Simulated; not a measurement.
## Be2H: balancing the decomposition

Level of theory: DFT PBE, scalar-relativistic, plane waves, PAW. Settings: cutoff 420 eV, Γ-centred meshes spaced at most about 0.3 Å⁻¹, and about 0.25 Å⁻¹ or finer for metals (2π included), Gaussian smearing. No spin polarisation.

Energies over the elements count from the elements' standard structures at the same level (H₂ as a molecule), with no fitted energy shifts.

These are static total energies at zero pressure. With hydrogen, zero-point motion can shift formation energies by some tens of meV/atom.

A trial structure of Be2H (reached from: close-packed metal layers stacked AB; relaxed: space group P-3m1 (No. 164), a = 2.539 Å, c = 3.577 Å) has a formation energy of 0.464 eV/atom. At its composition the lowest mixture among the elements and 1 reference phase computed alike (others may be missing) consists of these:

```tsv
phase	source	ΔE_f (eV/atom)
Be (solid)	element	0.000
BeH2 (Ibam)	Materials Project	-0.053
```

Q: Write the balanced decomposition and find its energy per atom, per formula unit and per mole of formula units.

A: Balancing Be and H gives 2 Be2H → 3 Be + BeH2. The left side holds 6 atoms, and the products take 3/6 (Be) and 3/6 (BeH2) of them. The mixture therefore lies at 3/6 × (0.000) + 3/6 × (-0.053) = -0.027 eV/atom. The reaction energy is -0.027 − (0.464) = -0.491 eV/atom. Times 3 atoms that is -1.473 eV per Be2H, and times 96.485 it is -142 kJ per mole of Be2H. Decomposition is downhill, so the trial structure is unstable against this mixture.
